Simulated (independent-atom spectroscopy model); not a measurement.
Simulated for a thin foil from relativistic binary-encounter-Bethe cross sections with tabulated yields, Coster-Kronig feeding and branching; no absorption or detector response. Only a fixed set of main lines is modelled (Kα, Kβ; from Sc Lℓ, Lη, Lα, Lβ1-4,6,15, Lγ1-3; from Gd Mα and Mβ, which are rough), and Siegbahn partners within 80 eV are merged at their weighted mean. Lines under 0.5 % are left out. Conditions: 60 keV beam, spectrum up to 20 keV.

Q: Which composition gives this spectrum?

| energy (keV) | relative intensity |
| --- | --- |
| 0.395 | 6.1 |
| 0.401 | 2.2 |
| 0.452 | 14.8 |
| 0.458 | 5.5 |
| 0.525 | 100.0 |
| 0.529 | 2.0 |
| 1.254 | 11.9 |
| 4.121 | 1.4 |
| 4.509 | 55.1 |
| 4.649 | 36.1 |
| 4.932 | 7.2 |
| 5.042 | 15.8 |
| 5.062 | 2.4 |
| 5.143 | 3.7 |
| 5.384 | 5.9 |
| 5.792 | 2.6 |
| 6.069 | 1.4 |

In this model the signal per atom, relative to the largest, is 1.00 for the peak at 4.509, 0.605 for the peak at 0.525, 0.864 for the peak at 1.254, 0.875 for the peak at 4.649.

A. La₂Mg₃Ti₂O₁₃
B. La₃MgTi₄O₁₂
C. La₄MgTi₃O₁₂
D. La₂MgTiO₆

A: B. Assignments: 0.395 Ti Lℓ, 0.401 Ti Lη, 0.452 Ti Lα1,2, 0.458 Ti Lβ1, 0.525 O Kα1,2, 0.529 Ti Lβ3,4, 1.254 Mg Kα1,2, 4.121 La Lℓ, 4.509 Ti Kα1,2, 4.649 La Lα1,2, 4.932 Ti Kβ1,3, 5.042 La Lβ1, 5.062 La Lβ4, 5.143 La Lβ3, 5.384 La Lβ2,15, 5.792 La Lγ1, 6.069 La Lγ2,3. Intensity over signal per atom gives Ti 55.1/1.00 ≈ 55, O 100.0/0.605 ≈ 170, Mg 11.9/0.864 ≈ 14, La 36.1/0.875 ≈ 41, in the ratio 4 : 12 : 1 : 3.
